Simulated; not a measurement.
Q: Monolayer ZrGe$_{2}$P$_{4}$ (MA2Z4 (octahedral core, outer Z over the far inner Z)-type, P-3m1 in the vacuum cell, 7 atoms) is relaxed with DFT-PBE with PAW potentials. What in-plane lattice and thickness result?

A: a = 3.712 Å; 9.71 Å between the outermost nuclei.

Electronic character: metallic. Work function: 5.01 eV. Gap with spin–orbit coupling: none. Highest zone-centre frequency: 12.69 THz. Dynamical stability at Γ: no clearly imaginary mode.

The layer was typed in or built on a layer type; whether it exists free-standing was not checked. Symmetry was held in the PBE relaxation. The run is not spin-polarised. As this level gives no gap, phonon frequencies hold no LO–TO term and depend on the k-mesh and smearing (Fermi–Dirac, 0.1 eV here). Spin–orbit coupling is left out wherever it is not named.

Potentials: the later of the program's two PAW sets.
